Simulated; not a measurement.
Interlayer sliding in a free bilayer taken from bulk BN (h-BN type, space group P6_3/mmc): the upper half of the atoms below is shifted in the plane.

```
CELL_PARAMETERS angstrom
      2.50643     0.00000     0.00000
      1.25322     2.17063     0.00000
      0.00000     0.00000    18.30692
ATOMIC_POSITIONS crystal
  B  0.66667 0.66667 0.40817
  N  0.33333 0.33333 0.40808
  B  0.33333 0.33333 0.59183
  N  0.66667 0.66667 0.59192
```

In-plane vectors a = (2.506, 0.000) Å, b = (1.253, 2.171) Å, area 5.44 Å². The shift is s times the vector a + b (length 4.341 Å), so s = 1 restores the start. Atoms relax along the normal only. γ = [E(shift) − E(0)] / area.

The numbers are results of PBE-D3(BJ) (plane waves to 420 eV, PAW, scalar-relativistic), not measurements. k mesh 15×15×1 (Γ-centred), Fermi-Dirac smearing 0.05 eV. E is the zero-smearing estimate. BN was relaxed with its symmetry unable to fall. γ is measured from zero shift.

What γ·area (meV/cell) does the calculation give at s = 0.167, 0.250, 0.333, 0.500, 0.583, 0.750, 0.833, 0.917?


```csv
s,γ·area (meV/cell)
0.167,4.0
0.250,3.9
0.333,3.0
0.500,10.7
0.583,16.1
0.750,16.0
0.833,9.9
0.917,2.9
```

(The slope of γ gives the shear force per area between the displaced halves; near zero shift its curvature is an elastic stiffness.)
